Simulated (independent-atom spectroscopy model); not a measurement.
V₃Sn: calculated X-ray and electron spectroscopy data

Density 7.05 g/cm³ (from a cell in the Crystallography Open Database); formula mass 272 g/mol; mass fractions V 56.3 %, Sn 43.7 %.

**X-ray optical constants.** Calculated from Henke scattering factors for independent atoms, n = 1 − δ + iβ; rough below about 100 eV and near edges. The attenuation length counts photoabsorption alone, and no critical angle is given where β exceeds 0.3 δ.

| hν (eV) | δ | β | attenuation length (μm) | critical angle (°) |
| --- | --- | --- | --- | --- |
| 91.84 | 6.158e-02 | 4.695e-02 | 0.0229 | – |
| 110 | 5.135e-02 | 2.667e-02 | 0.0336 | – |
| 183.3 | 1.745e-02 | 5.101e-03 | 0.106 | 10.7 |
| 392.4 | 3.526e-03 | 8.941e-04 | 0.281 | 4.81 |
| 676.8 | 1.728e-03 | 1.505e-03 | 0.0969 | – |
| 929.7 | 1.251e-03 | 6.409e-04 | 0.166 | – |
| 1740 | 4.025e-04 | 7.627e-05 | 0.743 | 1.63 |
| 4560 | 5.551e-05 | 7.932e-06 | 2.73 | 0.604 |
| 6130 | 3.274e-05 | 5.387e-06 | 2.99 | 0.464 |
| 25200 | 2.003e-06 | 2.622e-08 | 149 | 0.115 |

The total electron density is 1.86 per Å³.

**Electron mean free paths.** Computed with TPP-2M (inelastic) and free-atom Dirac partial waves (elastic, transport); the effective attenuation length for overlayers is L = λ(1 − 0.738 ω) with albedo ω = λ/(λ + λ_tr). The TPP-2M gap parameter is set to 0, which shortens the paths if the solid is an insulator. Both formulas are extrapolated above 2 keV.

TPP-2M valence count per formula unit: 19; free-electron plasmon energy 20.2 eV.

```csv
energy (eV),inelastic λ (nm),elastic (nm),transport (nm),albedo,attenuation length (nm)
100,0.495,0.258,0.548,0.475,0.322
200,0.652,0.324,0.889,0.423,0.449
264,0.761,0.368,1.12,0.404,0.534
349,0.903,0.421,1.46,0.382,0.648
500,1.15,0.507,2.09,0.354,0.847
1000,1.89,0.740,4.78,0.284,1.50
1200,2.17,0.821,6.07,0.263,1.75
1400,2.45,0.897,7.44,0.247,2.00
```

**Photoelectron survey.** Simulated survey. Each area is atoms × Dirac-Hartree-Slater cross section × dipole angular factor (unpolarised light) × TPP-2M mean free path, with flat transmission and tabulated elemental binding energies, so there are no chemical shifts. The TPP-2M gap parameter is set to 0, which shortens the paths if the solid is an insulator. Listed are full shells bound by more than 14 eV, with kinetic energy above 150 eV and area above 1 % of the strongest (a doublet is listed only if both partners pass the cuts on binding and kinetic energy, and then whole if its stronger partner passes 1 %); Auger lines and the 2s levels of N, O and F are left out, and shallow levels are bands in real solids.

Conditions: photon energy 1486.7 eV, 60° between source and analyser.

Peaks as binding energy (eV) (assignment, relative intensity): 23.9 (Sn 4d5/2, 11.5), 24.9 (Sn 4d3/2, 8.0), 37.2 (V 3p, 21.5), 66.3 (V 3s, 11.9), 83.6 (Sn 4p, 19.1), 137.1 (Sn 4s, 5.6), 484.9 (Sn 3d5/2, 78.6), 493.2 (Sn 3d3/2, 54.1), 512.1 (V 2p3/2, 100.0), 519.8 (V 2p1/2, 51.3), 626.7 (V 2s, 54.7), 714.6 (Sn 3p3/2, 43.1), 756.5 (Sn 3p1/2, 20.2), 884.7 (Sn 3s, 13.1).

**Photon attenuation.** Computed as the mass-weighted sum of elemental attenuation coefficients from the Elam tables.

| hν (keV) | μ/ρ (cm²/g) | half-value layer (mm) | photo (%) | coherent (%) | incoherent (%) |
| --- | --- | --- | --- | --- | --- |
| 8.67 | 188.9 | 0.00520 | 98.9 | 1.0 | 0.0 |
| 24.8 | 10.64 | 0.0924 | 93.6 | 5.4 | 1.0 |
| 40 | 9.884 | 0.0995 | 96.0 | 2.8 | 1.2 |
| 50 | 5.436 | 0.181 | 94.1 | 3.6 | 2.3 |
| 122.1 | 0.5592 | 1.76 | 71.7 | 7.5 | 20.8 |
| 200 | 0.2167 | 4.54 | 44.2 | 7.8 | 47.9 |
| 251 | 0.1582 | 6.21 | 31.6 | 7.0 | 61.4 |
| 300 | 0.1298 | 7.57 | 23.4 | 6.0 | 70.6 |
| 356 | 0.1109 | 8.87 | 17.1 | 5.1 | 77.8 |
| 511 | 0.08523 | 11.5 | 8.6 | 3.3 | 88.1 |
